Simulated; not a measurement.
A run. Input:

Input:
```yaml
crystal:
  lattice:
    - [0.0, 3.209802015, 3.209802015]
    - [3.209802015, 0.0, 3.209802015]
    - [3.209802015, 3.209802015, 0.0]
  atoms:
    - { symbol: Ge, position: [0.0, 0.0, 0.0] }
    - { symbol: Mg, position: [0.25, 0.25, 0.25] }
    - { symbol: Mg, position: [0.75, 0.75, 0.75] }
kpoints:
  mp_grid: { grid: [8, 8, 8] }
basis: { xc_grid: 2 }
hamiltonian:
  xc: pbe
  pseudopotentials: { kind: paw }
scf:
  occupations: { method: gaussian, width: 0.01 }
relax:
  f_tol: 0.01
  max_steps: 60
  cell: { stress_tol: 0.008 }
output: { eigenvalues: true }
```

Output (shortened):

```
Pseudopotential: Ge, paw, valence charge 14
Pseudopotential: Mg, paw, valence charge 10
Functional definition: PBE
Crystal: 3 atoms, lattice volume = 66.140 Å³
Basis set: ecut = 420 eV, 1291 PW (Γ), exchange–correlation on 64×64×64 points (8 copies of the dense FFT grid, shifted against one another)
Bands: 21, of which v1, the nominal top of the filled ones, is band 17 counted from 1 (16 counted from 0)
Symmetry: 48 space group operations
Space group: Fm-3m (ITA 225), of the structure as read, at distance tolerance 4.0e-5 Å
k-points: 29 of 512
SCF iter   1: F=—  HF=-8143.421160 eV  |F-HF|=—  |Δ(HF+E_count)|=         —  Δρ=4.44e-3  dr2=3.46e-2  ethr=1.77e-3  ⟨swp⟩=6.1  Hψ=2750  notcnv=0
preconditioner: auto → none
SCF iter   2: F=—  HF=-8143.411611 eV  |F-HF|=—  |Δ(HF+E_count)|=   9.55e-3  Δρ=1.34e-3  dr2=1.28e-3  ethr=1.02e-4  ⟨swp⟩=2.4  Hψ=1076  notcnv=0
SCF iter   3: F=—  HF=-8143.411617 eV  |F-HF|=—  |Δ(HF+E_count)|=   5.24e-6  Δρ=7.39e-4  dr2=3.15e-4  ethr=3.75e-6  ⟨swp⟩=2.0  Hψ=986  notcnv=0
SCF iter   4: F=—  HF=-8143.411695 eV  |F-HF|=—  |Δ(HF+E_count)|=   7.86e-5  Δρ=1.75e-4  dr2=2.31e-5  ethr=9.27e-7  ⟨swp⟩=2.0  Hψ=980  notcnv=0
SCF iter   5: F=—  HF=-8143.411697 eV  |F-HF|=—  |Δ(HF+E_count)|=   2.04e-6  Δρ=1.87e-5  dr2=1.58e-7  ethr=6.79e-8  ⟨swp⟩=2.0  Hψ=870  notcnv=0
SCF iter   6: F=-8143.411698 eV  HF=-8143.411698 eV  |F-HF|=1.32e-8  |Δ(HF+E_count)|=   2.48e-7  Δρ=3.82e-6  dr2=6.79e-9  ethr=2.94e-10  ⟨swp⟩=5.0  Hψ=2410  notcnv=0
SCF 1 converged in 6 iterations: F = -8143.411698 eV  dr2 = 6.79e-9
relax step   1: F+E_penalty+E_count = -8143.41169754 eV  Δ(F+E_penalty+E_count) = +0.000e0 eV  max|allowed force component| = 5.243e-17 eV/Å  Δτ_max = 0.0000 Å  P = +0.029 GPa  Ω = 66.140 Å³  (6 SCF iters, dr2 threshold 1.00e-7 eV, accepted)
Crystal: 3 atoms, lattice volume = 66.186 Å³
iter 1 solved again at ethr=1.05e-9 eV; its pass at ethr=3.10e-3 eV (dr2=3.56e-7 eV) is discarded
SCF iter   1: F=—  HF=-8143.411703 eV  |F-HF|=—  |Δ(HF+E_count)|=         —  Δρ=1.81e-5  dr2=3.29e-7  ethr=1.05e-9  ⟨swp⟩=3.0  Hψ=3254  notcnv=0
preconditioner: auto → none
SCF iter   2: F=—  HF=-8143.411698 eV  |F-HF|=—  |Δ(HF+E_count)|=   5.00e-6  Δρ=8.92e-6  dr2=7.17e-8  ethr=9.68e-10  ⟨swp⟩=2.3  Hψ=887  notcnv=0
SCF iter   3: F=—  HF=-8143.411698 eV  |F-HF|=—  |Δ(HF+E_count)|=   1.71e-8  Δρ=2.31e-6  dr2=4.61e-9  ethr=2.11e-10  ⟨swp⟩=2.6  Hψ=810  notcnv=0
SCF iter   4: F=-8143.411698 eV  HF=-8143.411698 eV  |F-HF|=1.38e-10  |Δ(HF+E_count)|=   2.35e-9  Δρ=7.77e-7  dr2=2.74e-10  ethr=6.33e-12  ⟨swp⟩=4.1  Hψ=1975  notcnv=0
SCF 2 converged in 4 iterations: F = -8143.411698 eV  dr2 = 2.74e-10
relax step   2: F+E_penalty+E_count = -8143.41169813 eV  Δ(F+E_penalty+E_count) = -5.836e-7 eV  max|allowed force component| = 8.057e-17 eV/Å  Δτ_max = 0.0000 Å  P = -0.005 GPa  Ω = 66.186 Å³  energy of the carried Pulay correction = -2.901e-6 eV  (4 SCF …
Crystal: 3 atoms, lattice volume = 66.186 Å³
iter 1 solved again at ethr=3.74e-8 eV; its pass at ethr=3.10e-3 eV (dr2=1.27e-5 eV) is discarded
SCF iter   1: F=—  HF=-8143.411705 eV  |F-HF|=—  |Δ(HF+E_count)|=         —  Δρ=1.19e-6  dr2=4.42e-10  ethr=3.74e-8  ⟨swp⟩=3.3  Hψ=4309  notcnv=0
preconditioner: auto → none
SCF iter   2: F=—  HF=-8143.411699 eV  |F-HF|=—  |Δ(HF+E_count)|=   5.94e-6  Δρ=5.66e-7  dr2=3.97e-10  ethr=1.30e-12  ⟨swp⟩=4.0  Hψ=1788  notcnv=0
SCF iter   3: F=—  HF=-8143.411699 eV  |F-HF|=—  |Δ(HF+E_count)|=  6.28e-11  Δρ=3.00e-7  dr2=7.96e-11  ethr=1.17e-12  ⟨swp⟩=2.0  Hψ=714  notcnv=0
SCF iter   4: F=—  HF=-8143.411699 eV  |F-HF|=—  |Δ(HF+E_count)|=  4.55e-11  Δρ=1.23e-7  dr2=3.97e-12  ethr=2.34e-13 (applied; sched 1.00e-12)  ⟨swp⟩=2.8  Hψ=1051  notcnv=0
SCF iter   5: F=—  HF=-8143.411699 eV  |F-HF|=—  |Δ(HF+E_count)|=  3.64e-12  Δρ=7.98e-8  dr2=6.51e-12  ethr=1.17e-14 (applied; sched 1.00e-12)  ⟨swp⟩=2.0  Hψ=870  notcnv=0
SCF iter   6: F=-8143.411699 eV  HF=-8143.411699 eV  |F-HF|=1.82e-12  |Δ(HF+E_count)|=    0.00e0  Δρ=2.58e-8  dr2=4.94e-13  ethr=1.00e-12  ⟨swp⟩=3.1  Hψ=2206  notcnv=0
SCF 3 converged in 6 iterations: F = -8143.411699 eV  dr2 = 4.94e-13
relax step   3: F+E_penalty+E_count = -8143.41169937 eV  Δ(F+E_penalty+E_count) = -1.244e-6 eV  max|allowed force component| = 9.252e-17 eV/Å  Δτ_max = 0.0000 Å  P = -0.005 GPa  Ω = 66.186 Å³  stress off target by 4.97e-3 GPa  SCF on the basis re-selected at …
basis re-selected at this cell: Δ(F+E_penalty+E_count) = -1.244e-6 eV, ΔP = +0.000 GPa vs the last step
the relaxation is at rest under the 48 symmetry operations that the run kept from its start: a minimum is not shown …
SCF converged after 6 iterations
Stability not checked: this state was not tested for a lower state beside it, because too few of the mixer's solves of this state at the end of the SCF gave a …
Free energy (F): -8143.411699 eV
Harris-Foulkes:  -8143.411699 eV  (|F-HF|=1.82e-12)
Internal energy: -8143.411699 eV  (E = F + TS)
E sigma→0 (E₀):  -8143.411699 eV
Fermi energy:    6.820422 eV
--- Per-component energies (eV) ---
  E_band       = -858.040680
  E_kinetic    = 262.857289
  E_local      = -5765.656058  (includes V_loc(G=0)·N_el)
  E_nonlocal   = 609.210049
  E_hartree    = 2272.446164
  E_xc         = -133.578227
  E_vxc        = -139.523348  (∫ρ·V_xc dr)
  E_paw        = -2604.964994  (= ΣΔE_a)
  E_vpaw       = -369.821204  (= ΣTr[D̂ρ^β])
  E_aug_tail   = 0.000272  (compensation charges beyond the density's cutoff)
  E_ewald      = -2783.726195
  E_smearing   =  0.000000  (= −TS)
  E_closure    = 0.000000  (closes the sum)
  Σ components = -8143.411699   (vs F -8143.411699, Δ=0.00e0)
  [band-id]    e_kinetic+e_local+e_nonlocal+2·e_hartree+e_vxc+e_vpaw+e_augmentation_tail = -858.040672   (vs E_band -858.040680, Δ=8.01e-6)
--- Forces (eV/Å), atoms counted from 1 ---
  atom   1  Ge     0.00000000     0.00000000     0.00000000
  atom   2  Mg     0.00000000     0.00000000     0.00000000
  atom   3  Mg     0.00000000     0.00000000     0.00000000
  max |Σ_I F_I| component: 1.11e-16 eV/Å
--- Stress (GPa, compression-positive) ---
       -0.004975       0.000000       0.000000
        0.000000      -0.004975       0.000000
        0.000000       0.000000      -0.004975
  P = ⅓ Tr σ = -0.0050 GPa (-0.050 kbar)
--- Band table (eV; the first three rows and the last of 29) ---
  k-point 0: bands = ["-69.3843", "-69.3817", "-36.1432", "-36.1432", "-36.1432", "-36.1304", "-36.1304", "-36.1304", "-16.9272", "-16.9272", "-16.9272", "-16.9107", "-16.9107", "-2.9306", "6.7386", "6.7386", "6.7386", "7.6866", "9.5273", "9.5273", "9.5273"]
  k-point 1: bands = ["-69.3842", "-69.3818", "-36.1428", "-36.1427", "-36.1427", "-36.1310", "-36.1309", "-36.1309", "-16.9272", "-16.9271", "-16.9271", "-16.9106", "-16.9106", "-2.8032", "5.3942", "6.5834", "6.5834", "8.3125", "9.8003", "9.8003", "9.9694"]
  k-point 2: bands = ["-69.3839", "-69.3820", "-36.1415", "-36.1414", "-36.1414", "-36.1325", "-36.1323", "-36.1323", "-16.9272", "-16.9267", "-16.9267", "-16.9106", "-16.9106", "-2.4476", "3.7638", "6.2994", "6.2994", "8.0750", "9.9632", "9.9632", "11.4338"]
  k-point 28: bands = ["-69.3830", "-69.3830", "-36.1457", "-36.1455", "-36.1369", "-36.1369", "-36.1286", "-36.1284", "-16.9269", "-16.9269", "-16.9252", "-16.9109", "-16.9100", "-1.2470", "3.1033", "3.1033", "4.0826", "9.5040", "10.4158", "10.4576", "10.4576"]
--- Relaxed structure (2 steps of the walk, 2 accepted, 1 SCFs on fresh bases) ---
  F+E_penalty+E_count = -8143.41169937 eV   max|allowed force component| = 9.252e-17 eV/Å   (the final SCF, on the basis selected at the relaxed cell)
  cell:  # Å, volume = 66.1858 Å³
    - [0.0, 3.2105420228063015, 3.2105420228063015]
    - [3.2105420228063015, 0.0, 3.2105420228063015]
    - [3.2105420228063015, 3.2105420228063015, 0.0]
  atoms:
    - { symbol: Ge, position: [0.0, 0.0, 0.0] }
    - { symbol: Mg, position: [0.25000000000000006, 0.25000000000000006, 0.25000000000000006] }
    - { symbol: Mg, position: [0.75, 0.75, 0.75] }
```

Cost: around 7 core-seconds (rough) on shared cores.

The PBE relaxation kept the symmetry of its start. Spin–orbit coupling is left out wherever it is not named.

Potentials: the later of the program's two PAW sets.

The program is a plane-wave DFT code.
